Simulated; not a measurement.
Phonons of C (space group P6/mmm) at Γ, M = (0.5, 0.0, 0.0), A = (0.0, 0.0, 0.5), L = (0.5, 0.0, 0.5).

C (space group P6/mmm)

```
CELL_PARAMETERS angstrom
      2.44451     0.00000     0.00000
     -1.22225     2.11701     0.00000
      0.00000     0.00000    20.08526
ATOMIC_POSITIONS crystal
  C  0.66667 0.33333 0.00000
  C  0.33333 0.66667 0.00000
```

All values below come from LDA (plane waves to 420 eV, PAW, scalar-relativistic). Harmonic phonons by density-functional perturbation theory on a 16×16×2 k mesh, in cm⁻¹ and rounded to 5; i marks imaginary ones, q is in fractions of the reciprocal vectors of the cell shown, and the three acoustic modes at Γ are left out. The program warned that its band solver left a few bands short of their tolerance. C was relaxed with its symmetry unable to fall. The PAW data are the program's earlier set. The structure, from the Materials Project, is graphene: one flat sheet of carbon, repeated about every 20 Å across vacuum. The sheets hardly interact, so A and L repeat the modes of Γ and M.

| q | wavenumbers (cm⁻¹) |
|---|---|
| Γ | 900, 1605 (×2) |
| M = (0.5, 0.0, 0.0) | 475, 625, 640, 1350, 1375, 1435 |
| A = (0.0, 0.0, 0.5) | 0, 0 (×2), 900, 1605 (×2) |
| L = (0.5, 0.0, 0.5) | 475, 625, 640, 1350, 1375, 1435 |

Highest mode: 1605 cm⁻¹ at Γ.
